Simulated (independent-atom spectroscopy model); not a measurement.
**X-ray reflectivity of Al₂O₃ / Si**

Calculated: specular X-ray reflectivity by Parratt recursion with Névot-Croce roughness and Henke factors; no beam divergence or background; θ is the grazing angle of incidence, not 2θ. Photon energy 6930.3 eV; layers from the top.

| layer | density (g/cm³) | thickness (nm) | roughness of its top (nm) |
| --- | --- | --- | --- |
| Al₂O₃ | 3.63 | 36.2 | 0.19 |
| Si | 2.33 | substrate | 0.4 |

| θ (°) | log₁₀ R |
| --- | --- |
| 0.08 | 0.00 |
| 0.11 | 0.00 |
| 0.14 | -0.01 |
| 0.17 | -0.01 |
| 0.2 | -0.01 |
| 0.23 | -0.01 |
| 0.26 | -0.02 |
| 0.29 | -0.03 |
| 0.32 | -0.11 |
| 0.35 | -1.20 |
| 0.38 | -0.78 |
| 0.41 | -1.34 |
| 0.44 | -1.65 |
| 0.47 | -1.37 |
| 0.5 | -1.66 |
| 0.53 | -2.28 |
| 0.56 | -1.97 |
| 0.59 | -1.87 |
| 0.62 | -2.19 |
| 0.65 | -2.69 |
| 0.68 | -2.38 |
| 0.71 | -2.25 |
| 0.74 | -2.49 |
| 0.77 | -2.98 |
| 0.8 | -2.81 |
| 0.83 | -2.58 |
| 0.86 | -2.69 |
| 0.89 | -3.12 |
| 0.92 | -3.24 |
| 0.95 | -2.92 |
| 0.98 | -2.89 |
| 1.01 | -3.17 |
| 1.04 | -3.56 |
| 1.07 | -3.30 |
| 1.1 | -3.12 |
| 1.13 | -3.23 |
| 1.16 | -3.62 |
| 1.19 | -3.71 |
| 1.22 | -3.40 |
| 1.25 | -3.36 |
| 1.28 | -3.60 |
| 1.31 | -3.96 |
| 1.34 | -3.76 |
| 1.37 | -3.55 |
| 1.4 | -3.62 |
| 1.43 | -3.95 |
| 1.46 | -4.12 |
| 1.49 | -3.83 |
| 1.52 | -3.73 |
| 1.55 | -3.90 |

The reflectivity stays below one half from 0.35° on. Away from its ends the grid shows 10 minima deeper than 0.02 in log₁₀ R, and log₁₀ R is -3.9 at 1.55°.
